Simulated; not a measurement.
**CdCl2-type RaF₂**

Level of theory: DFT, PBEsol, scalar-relativistic, no spin polarisation; plane waves to 600 eV with PAW datasets, 6×6×6 k-mesh, Gaussian smearing of 0.05 eV; PAW files: the program's generated set soft_2.

```
Ra F
1.0
     2.19312    1.26620    5.01676
    -2.19312    1.26620    5.01676
     0.00000   -2.53240    5.01676
Ra F
1 2
Direct
  0.00000 0.00000 0.00000
  0.27049 0.27049 0.27049
  0.72951 0.72951 0.72951
```

The start was a prototype's sites filled with these elements. The Crystallography Open Database lists the compound in space group Fm-3m, so this is a trial structure.

At this volume the pressure is -1.9 GPa, so the search was stopped short, and this level's equilibrium lies at a smaller volume.

The cell has space group R-3m (read at 0.01 Å). In it the stress is -1.86, -1.86, -1.91, 0.00, 0.00, 0.00 GPa and the largest force component 0.016 eV/Å. Each change below starts from this cell, without further relaxation. Stress is in GPa, positive in compression, in the order xx, yy, zz, yz, xz, xy; energies are counted from the cell above.

What happens when atom 1 (Ra) is moved by 0.20 Å along z?

The energy changes by 39.1 meV per cell, and the force on it along the shift is -0.383 eV/Å (−F/u = 1.91 eV/Å²). Stress: -1.61, -1.61, -2.33, 0.00, 0.00, 0.00. The gap on the mesh goes from 5.25 eV to 5.21 eV.
```
atom  Fx (eV/Å)     Fy      Fz
 Ra1      0.000  0.000  -0.383
  F2      0.000  0.000   0.207
  F3      0.000  0.000   0.176
```

What stress follows from an engineering strain of 3 % in zz, atoms carried along?

-2.28, -2.28, -1.93, 0.00, 0.00, 0.00 GPa; the energy changes by 30.0 meV per cell. The gap on the mesh goes from 5.25 eV to 5.26 eV.
```
atom  Fx (eV/Å)     Fy      Fz
 Ra1      0.000  0.000   0.000
  F2      0.000  0.000   0.111
  F3      0.000  0.000  -0.111
```

Semilocal functionals underestimate band gaps, commonly by a third or more. These numbers lack spin–orbit coupling.

Run times: 3 timed runs behind this (PBEsol single point; inputs of 3 atoms) took 2.9 to 7.6 s of wall time each, on 4 threads (processor not recorded). The program was a development build.
